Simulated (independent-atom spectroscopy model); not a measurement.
Computed as the mass-weighted sum of elemental attenuation coefficients from the Elam tables. Densities come from database cells, mostly DFT-relaxed, and some compounds are hypothetical. Photon energy 10 keV.

Q: Which material comes closest to a target of 140 for μ/ρ (cm²/g)?
A. KCaHfSbO₆ (5.918 g/cm³)
B. H₆OF₄ (1.792 g/cm³)
C. Sm₂Fe₁₂P₇ (7.638 g/cm³)
D. B₂Pd₅ (10.711 g/cm³)
E. Si₃NiMo₁₂ (8.995 g/cm³)

A: A. The values are H₆OF₄ 7.355; Si₃NiMo₁₂ 87.96; B₂Pd₅ 106.7; KCaHfSbO₆ 139.3; Sm₂Fe₁₂P₇ 167.0.
